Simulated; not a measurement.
A starting guess for YSi₂:

```xyz
6
Lattice="0.0000 4.5659 4.7224 2.6510 0.0000 4.7224 2.6510 4.5659 0.0000" Properties=species:S:1:pos:R:3 pbc="T T T"
Si     2.6510     6.0590     4.7224
Si     2.6510     3.0729     4.7224
Si     3.9766     5.3558     7.0837
Si     3.9766     8.3419     7.0837
Y      0.0000     0.0000     0.0000
Y      1.3255     2.2830     2.3612
```

Question: What pressure and largest force component does PBE in a plane-wave PAW code find here?

Answer: 3.4 GPa and 0.49 eV/Å.

Question: Cell and atoms are relaxed under the start's symmetry. What changes?

Answer: The volume grows by 4.7 % and the energy changes by -88 meV/atom; space group Fddd. Structure at the end of this first relaxation, on a coarse k-mesh:
```xyz
6
Lattice="0.0000 4.5468 4.7686 2.7609 0.0000 4.7686 2.7609 4.5468 0.0000" Properties=species:S:1:pos:R:3 pbc="T T T"
Si     2.7609     5.7752     4.7686
Si     2.7609     3.3184     4.7686
Si     4.1413     5.5919     7.1529
Si     4.1413     8.0486     7.1529
Y      0.0000     0.0000     0.0000
Y      1.3804     2.2734     2.3843
```

A made-up cell: these elements were put on the sites of a structure type; neither database checked (COD, Materials Project) lists it. COD files the formula under space group No. 191, so this cell is another polymorph or a model. Its standing as an ambient phase is unchecked. The PBE relaxation kept the symmetry of its start; whether a distortion lowers the energy is not shown. The run is not spin-polarised.

Potentials: the later of the program's two PAW sets.
